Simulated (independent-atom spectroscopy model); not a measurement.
Simulated: angle-resolved photoelectron peak ratio of a uniform film on a substrate, with effective attenuation lengths from TPP-2M inelastic mean free paths (nominal band gaps) corrected for elastic scattering by the single-scattering albedo, Dirac-Hartree-Slater cross sections, magic-angle geometry in the dipole approximation. Angles are from the surface normal. Film MoSe₂ (6.82 g/cm³) on GaAs (5.32 g/cm³), photon energy 5414.7 eV, peaks Mo 2p3/2 (film) and As 2p3/2 (substrate).

Attenuation lengths: 3.83 nm for the film peak in the film, 5.22 nm for the substrate peak in the film and 6.23 nm in the substrate.

Question: The model is R = R∞·[1 − exp(−d/(L_f cos θ))]/exp(−d/(L_s cos θ)), with L_f and L_s the lengths of the film and substrate peaks in the film, and R∞ = 1.321 the ratio of the two bulk signals. How thick is the film?

| emission angle (°) | film/substrate ratio |
| --- | --- |
| 0 | 73.7 |
| 10 | 78.5 |
| 20 | 95.6 |
| 30 | 138 |
| 40 | 253 |

Answer: d = 21 nm. At normal emission 1 − exp(−d/L_f) = 0.996 and exp(−d/L_s) = 0.0178, which gives R ≈ 73.7.
